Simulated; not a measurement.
## SiC with Sn replacing Si: Sn-119 Mössbauer parameters

Cell: a supercell of SiC (wurtzite type, P6_3mc) built from a COD entry, with the ions relaxed around the defect (PBE).

```
Sn Si C
1.0
     6.15200    0.00000    0.00000
    -4.61400    7.99168    0.00000
     0.00000    0.00000   10.09600
Sn Si C
1 23 24
Direct
  0.16752 0.22358 0.00449
  0.16670 0.22228 0.50328
  0.16624 0.55784 0.00163
  0.16556 0.55619 0.50208
  0.16957 0.88776 0.00163
  0.16632 0.88775 0.50211
  0.66441 0.21934 0.00106
  0.66728 0.22301 0.50285
  0.67324 0.56092 0.00144
  0.66923 0.55673 0.50227
  0.65943 0.88476 0.00136
  0.66479 0.88711 0.50234
  0.33503 0.10980 0.25743
  0.33564 0.10952 0.74890
  0.33561 0.44727 0.25739
  0.33670 0.44870 0.74877
  0.33302 0.77756 0.25172
  0.33160 0.77673 0.75208
  0.82944 0.10955 0.25729
  0.82819 0.10899 0.74898
  0.83309 0.44423 0.25142
  0.83330 0.44433 0.75220
  0.83365 0.77806 0.25161
  0.83455 0.77826 0.75211
  0.16681 0.22248 0.21159
  0.16676 0.22249 0.69202
  0.16686 0.55491 0.18980
  0.16478 0.55595 0.68865
  0.16733 0.88970 0.18987
  0.16599 0.88758 0.68864
  0.66596 0.22129 0.18997
  0.66796 0.22381 0.68830
  0.66603 0.55543 0.18967
  0.66990 0.55672 0.68907
  0.66687 0.88931 0.18970
  0.66455 0.88655 0.68913
  0.33447 0.11024 0.44358
  0.34637 0.10068 0.93291
  0.33512 0.44654 0.44376
  0.35187 0.46801 0.93301
  0.33275 0.77738 0.43910
  0.32830 0.77495 0.93971
  0.83057 0.10981 0.44361
  0.80320 0.09901 0.93311
  0.83307 0.44426 0.43890
  0.83187 0.44288 0.94036
  0.83387 0.77816 0.43917
  0.83858 0.78156 0.93997
```

Atom numbers follow the list; atoms alike are taken as one site, whose name carries the number of the first.

Computed with an electronic-structure code: DFT, PBE, plane waves and PAW, scalar-relativistic, 420 eV cutoff, Γ-centred 4×3×2 k-points, Fermi–Dirac smearing 0.01 eV.

Isomer shifts (against SnO₂) follow from the electron density at the nucleus, δ = α(ρ − ρ₀), with α = 0.099 mm s⁻¹ a₀³ and ρ₀ = 183191.44 a₀⁻³ from a line fitted to 8 measured compounds at this level of theory (rms miss 0.12 mm/s). ΔE_Q = ½eQV_zz(1 + η²/3)^½ with Q = -0.132 b for the 23.9 keV state.

Question: Where do the absorption lines lie?

Answer: Sn (1 atom a cell): δ = 1.12, |ΔE_Q| = 0.19 mm/s, a doublet too narrow to resolve, seen as one line at 1.12 mm/s.

The defect repeats with the cell of 48 atoms, so it feels its images: sites between two images don't show the values beside a lone defect, and zeros or small values of η there can come from the images' arrangement. Without spin–orbit coupling (the program notes it for Sn) the gradients can shift by some per cent, and by up to a factor of two, as the program warns. The cell keeps the host's lattice, where the PBE pressure is 8 GPa.

Run time: the run behind this (48 atoms in its input) took 7.7 min on one thread of Arm Neoverse V2, with a peak memory of 1.4 GiB. Command: `dft run input.yaml --threads 1 --pin off --max-ram 3072MiB --backend cpu --events-out ev --progress --plain --runs-dir out`. The machine was shared with other jobs. The program was a development build.
